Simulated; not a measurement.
# RaCl2 (MoSi2-type structure)

Computed with an electronic-structure code (plane waves, PAW, 600 eV cutoff): PBE, scalar-relativistic, no spin polarisation, 8×8×8 k-mesh, Gaussian smearing of 0.05 eV. The datasets are the program's generated set soft_2.

```
CELL_PARAMETERS angstrom
-2.14642 2.14642 4.93899
2.14642 -2.14642 4.93899
2.14642 2.14642 -4.93899
ATOMIC_POSITIONS crystal
Ra 0.00000 0.00000 0.00000
Cl 0.34153 0.34153 0.00000
Cl 0.65847 0.65847 0.00000
```

The structure was built from a prototype; whether the compound forms in it isn't claimed.

Cell and atoms are those of this level's equilibrium.

Elastic constants come from the stress of slightly strained cells with relaxed atoms, in GPa, Voigt order xx, yy, zz, yz, xz, xy in the Cartesian frame of the vectors above.

```
53.03 12.95 21.67  0.00  0.00  0.00
12.95 53.03 21.67  0.00  0.00  0.00
21.67 21.67 61.70  0.00  0.00  0.00
 0.00  0.00  0.00  3.47  0.00  0.00
 0.00  0.00  0.00  0.00  3.47  0.00
 0.00  0.00  0.00  0.00  0.00 15.96
```

Task: Work out the Voigt, Reuss and Hill moduli.

Result: Voigt: K = (C11 + C22 + C33 + 2(C12 + C13 + C23))/9 = 31 GPa, G = (C11 + C22 + C33 − C12 − C13 − C23 + 3(C44 + C55 + C66))/15 = 12.0 GPa. Reuss, from the compliances S = C⁻¹: K = 30 GPa, G = 6.7 GPa. Hill means: K = 31 GPa, G = 9.3 GPa.

Task: And Young's modulus, Poisson's ratio, Pugh's ratio and the anisotropy?

Result: E = 9KG/(3K + G) = 25 GPa, ν = (3K − 2G)/(6K + 2G) = 0.36, K/G = 3.30 (over the 1.75 that Pugh's rule, made for metals, takes as the line between brittle and ductile), universal anisotropy index 5G_V/G_R + K_V/K_R − 6 = 4.0. The eigenvalues of C are 3.5, 3.5, 16.0, 33, 40, 95 GPa, all positive.

Task: What sound velocities and Debye temperature follow for a polycrystal?

Result: With a density of 5.417 g/cm³ (mean mass 99.0 u, 30.34 Å³/atom), K = 30.8 and G = 9.34 GPa from the unrounded constants, v_l = √((K + 4G/3)/ρ) = 2830 m/s and v_t = √(G/ρ) = 1310 m/s. The mean [(1/v_l³ + 2/v_t³)/3]^(−1/3) is 1480 m/s, and θ_D = (ħ/k_B)(6π²/V)^(1/3) v_m ≈ 141 K, with V the volume an atom. This is the low-temperature, elastic estimate.

The equation of state, an independent route, gives B0 = 31 GPa; its match is the Reuss value, 30 GPa, which holds for uniform pressure.

Run time: 3.7 min on 2 threads of Arm Neoverse V1, with other jobs on the host, peak memory 0.91 GiB.

No spin–orbit coupling, a notable omission for heavy elements.
